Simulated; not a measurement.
NaCl:
```
CELL_PARAMETERS angstrom
      0.00000     2.80096     2.80096
      2.80096     0.00000     2.80096
      2.80096     2.80096     0.00000
ATOMIC_POSITIONS crystal
  Na 0.00000 0.00000 0.00000
  Cl 0.50000 0.50000 0.50000
```

Cartesian axes are those of the cell as given.

Question: Give the high-frequency dielectric tensor and the Born effective charge tensors of the independent atoms from DFPT, plane-wave PAW PBEsol.

Answer: 
ε∞:
```
2.56  0.00  0.00
0.00  2.56  0.00
0.00  0.00  2.56
```
Z* of atom 1 (Na), rows: field, columns: displacement, in e:
```
1.09  0.00  0.00
0.00  1.09  0.00
0.00  0.00  1.09
```
Z* of atom 2 (Cl), rows: field, columns: displacement, in e:
```
-1.09   0.00   0.00
 0.00  -1.09   0.00
 0.00   0.00  -1.09
```

Space group Fm-3m (rock salt). Symmetry was held in the PBEsol relaxation.

Potentials: the earlier of the program's two PAW sets. The files were generated under PBE; for other functionals the program regenerates the frozen cores, and for LDA and PBEsol the local potential too.
